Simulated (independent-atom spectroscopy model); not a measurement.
NbNiTe₂: ion backscattering

Material: NbNiTe₂, density 7.117 g/cm³ (from a DFT-relaxed cell). Simulated ion backscattering from a thin film (Rutherford cross sections with L'Ecuyer screening, mean atomic weights, no energy loss or resonances); ideal resolution, and atoms about as light as the ion give no peak.

Conditions: 2 MeV ⁴He ions, scattering angle 120°.

```tsv
energy (keV)	assignment	relative intensity	kinematic factor	cross section (b/sr)
1629	Ni	14.5	0.8147	1.79
1757	Nb	31.1	0.8787	3.84
1820	Te	100.0	0.9102	6.16
```
